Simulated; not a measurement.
## Sr3Sc3N5, one structure, two calculations

Cell: a computed structure from the Materials Project (it need not be an observed phase), taken as it stands.

```cif
data_Sr3Sc3N5
_symmetry_space_group_name_H-M 'P-1'
_symmetry_Int_Tables_number 2
_cell_length_a 6.2297
_cell_length_b 7.8145
_cell_length_c 9.1549
_cell_angle_alpha 108.251
_cell_angle_beta 105.623
_cell_angle_gamma 98.361
loop_
_atom_site_label
_atom_site_type_symbol
_atom_site_symmetry_multiplicity
_atom_site_Wyckoff_symbol
_atom_site_fract_x
_atom_site_fract_y
_atom_site_fract_z
Sr1 Sr 2 i 0.7783 0.4332 0.5979
Sr3 Sr 2 i 0.6757 0.8539 0.8912
Sr5 Sr 2 i 0.6771 0.6245 0.2025
Sc7 Sc 2 i 0.8955 0.3076 0.9654
Sc9 Sc 2 i 0.7177 0.9606 0.5740
Sc11 Sc 2 i 0.1385 0.8680 0.7089
N13 N 2 i 0.9913 0.0908 0.8033
N15 N 2 i 0.8258 0.7105 0.5140
N17 N 2 i 0.7693 0.5136 0.8885
N19 N 2 i 0.3974 0.9206 0.6074
N21 N 2 i 0.2677 0.7563 0.8820
```

One atom of each set is listed.

First run. All values are calculated (DFT, PBE, plane waves and PAW, scalar-relativistic, 420 eV cutoff, Γ-centred 5×4×4 k-points, Fermi–Dirac smearing 0.02 eV), not measured.

```csv
site,V_zz (10²¹ V/m²),η
Sr1,12.71,0.22
Sr3,6.86,0.52
Sr5,8.23,0.15
Sc7,4.43,0.49
Sc9,-6.05,0.22
Sc11,4.57,0.65
N13,-2.74,0.87
N15,2.72,0.26
N17,1.43,0.17
N19,-2.86,0.96
N21,-3.44,0.80
```

Second run. The same atoms and settings, except that the functional is LDA.

Task: Given the first result, estimate the second.

Result: 

```
site   V_zz     η  change of V_zz
 Sr1  12.76  0.22           +0.05
 Sr3   6.85  0.53           -0.01
 Sr5   8.24  0.14           +0.01
 Sc7   4.44  0.49           +0.01
 Sc9  -6.08  0.23           -0.03
Sc11   4.58  0.68           +0.01
 N13  -2.82  0.87           -0.08
 N15   2.78  0.26           +0.06
 N17   1.49  0.16           +0.06
 N19  -2.95  0.95           -0.09
 N21  -3.54  0.80           -0.10
```

The largest change of V_zz is on N21, from -3.44 to -3.54. In per cent, |V_zz| changes by 0 on Sr, 0 to +1 on Sc, +2 to +4 on N (all sites that start above 0.5).

Without spin–orbit coupling (the program notes it for Sr) the gradients can shift by some per cent, and by up to a factor of two, as the program warns.
For the second run: At this cell the LDA pressure is -7 GPa, so with LDA the cell would shrink if it were relaxed. The largest force is 0.3 eV/Å, so the atoms aren't at the calculated equilibrium and relaxing them would move these values.

Timing: of two timed runs behind this (inputs of 22 atoms), the shorter took 2.2 min of wall time and the longer 2.3 min, on 2 threads of Arm Neoverse V1. Launch command: `dft run input.yaml --threads 2 --pin off --max-ram 5120MiB --backend cpu --events-out ev --progress --plain --runs-dir out`. The hosts were shared with other jobs. The program was a development build.
